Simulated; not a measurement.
Input:

Hf2AlB2:
```yaml
crystal:
  lattice:
    - [3.13290, 0.00000, 0.00000]
    - [-1.56645, 2.71317, 0.00000]
    - [0.00000, 0.00000, 8.07590]
  atoms:
    - { symbol: Hf, position: [0.33333, 0.66667, 0.70751] }
    - { symbol: Hf, position: [0.33333, 0.66667, 0.29249] }
    - { symbol: Al, position: [0.00000, 0.00000, 0.00000] }
    - { symbol: B, position: [0.00000, 0.00000, 0.50000] }
    - { symbol: B, position: [0.66667, 0.33333, 0.50000] }
```

This is the PBEsol-relaxed structure.

Question: All from PBEsol (plane waves, PAW), unless another level is named. Estimate the electronic character.

Answer: metallic (no gap).

Question: What about the density of states at the Fermi level?

Answer: 0.28 states/eV per atom (mean over ±0.08 eV).

Question: Give the formation energy from the elements (no fitted shifts).

Answer: -0.77 eV/atom.

Space group P-6m2. The start of the workflow was typed in or built on a structure type; neither database checked (COD, Materials Project) lists it. Whether it is the stable phase at ambient conditions was not checked. The PBEsol relaxation kept the symmetry of its start; its stability against distortions is not shown here. No spin polarisation was allowed. The references are the lowest solids computed at this level, not always the standard phases. Spin–orbit coupling is left out wherever it is not named.

Potentials: the earlier of the program's two PAW sets. The files were generated under PBE; for other functionals the program regenerates the frozen cores, and for LDA and PBEsol the local potential too.
